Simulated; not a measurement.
A starting guess for In:

```
CELL_PARAMETERS angstrom
      2.48684    -4.21472     0.00000
      2.48684     4.21472     0.00000
      0.00000     0.00000     4.98029
ATOMIC_POSITIONS crystal
  In 0.84750 0.15250 0.92150
  In 0.34750 0.65250 0.57850
  In 0.15250 0.84750 0.07850
  In 0.65250 0.34750 0.42150
```

Problem. What pressure and largest force component does PBEsol (plane waves, PAW) find here?

Solution. 3.9 GPa and 0.49 eV/Å.

Problem. Cell and atoms are relaxed under the start's symmetry. What changes?

Solution. The volume grows by 8.4 % and the energy changes by -33 meV/atom; space group Cmce. Structure at the end of this first relaxation, on a coarse k-mesh:
```
CELL_PARAMETERS angstrom
      2.58161    -4.34763     0.00000
      2.58161     4.34763     0.00000
      0.00000     0.00000     5.04241
ATOMIC_POSITIONS crystal
  In 0.84394 0.15606 0.91710
  In 0.34394 0.65606 0.58290
  In 0.15606 0.84394 0.08290
  In 0.65606 0.34394 0.41710
```

The start of the workflow was typed in or built on a structure type; neither database checked (COD, Materials Project) lists it. It is not the phase usual at ambient conditions (space group No. 139). Symmetry was held in the PBEsol relaxation; whether a distortion lowers the energy is not shown.

Potentials: the earlier of the program's two PAW sets. The files were generated under PBE; for other functionals the program regenerates the frozen cores, and for LDA and PBEsol the local potential too.
